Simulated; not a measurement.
SrCl2:
```cif
data_Cl2Sr
_chemical_formula_sum 'Sr1 Cl2'
_space_group_name_H-M_alt 'P 1'
_space_group_IT_number 1
_cell_length_a 4.97871
_cell_length_b 4.97871
_cell_length_c 4.97871
_cell_angle_alpha 60.000
_cell_angle_beta 60.000
_cell_angle_gamma 60.000
loop_
_space_group_symop_operation_xyz
  'x, y, z'
loop_
_atom_site_label
_atom_site_type_symbol
_atom_site_fract_x
_atom_site_fract_y
_atom_site_fract_z
_atom_site_occupancy
Sr1 Sr 0.00000 0.00000 0.00000 1
Cl1 Cl 0.25000 0.25000 0.25000 1
Cl2 Cl 0.75000 0.75000 0.75000 1
```

Relaxed with PBE.

Decompose the optical modes at the zone centre into irreducible representations, and say which are infrared and Raman allowed.

Point group m-3m: Γ_opt = T1u + T2g. Infrared: T1u. Raman: T2g.

Assign frequencies (DFPT, PBE in a plane-wave PAW code; without the LO–TO term).

T1u 126, T2g 171 cm⁻¹.

Space group Fm-3m (fluorite). The cell was relaxed with PBE under the symmetry of its start; phonons on a q-mesh show no instability.

Potentials: the later of the program's two PAW sets.
